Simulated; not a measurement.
Cs$_{2}$KInCl$_{6}$:
```
Cs2KInCl6
1.0
    0.00000     5.44488     5.44488
    5.44488     0.00000     5.44488
    5.44488     5.44488     0.00000
K Cs In Cl
1 2 1 6
Direct
  0.50000   0.50000   0.50000
  0.75000   0.75000   0.75000
  0.25000   0.25000   0.25000
  0.00000   0.00000   0.00000
  0.76950   0.23050   0.23050
  0.23050   0.76950   0.76950
  0.23050   0.76950   0.23050
  0.76950   0.23050   0.76950
  0.23050   0.23050   0.76950
  0.76950   0.76950   0.23050
```

Relaxed with PBEsol.

Q: Give charges and volumes of the independent atoms from Bader basins, PBEsol in a plane-wave PAW code.

A: 

```
atom  Bader charge (e)  Bader volume (Å³)
----  ----------------  -----------------
K1               +0.82               19.1
Cs2              +0.88               41.2
In4              +1.61               13.8
Cl5              -0.70               34.4
```

Space group Fm-3m. The workflow started from a Materials Project entry (that database holds measured and hypothetical structures alike); the Crystallography Open Database copy checked does not list it. Whether it is the stable phase at ambient conditions was not checked. Symmetry was held in the PBEsol relaxation; whether a distortion lowers the energy is not shown. Spin–orbit coupling is left out wherever it is not named.

Potentials: the later of the program's two PAW sets.
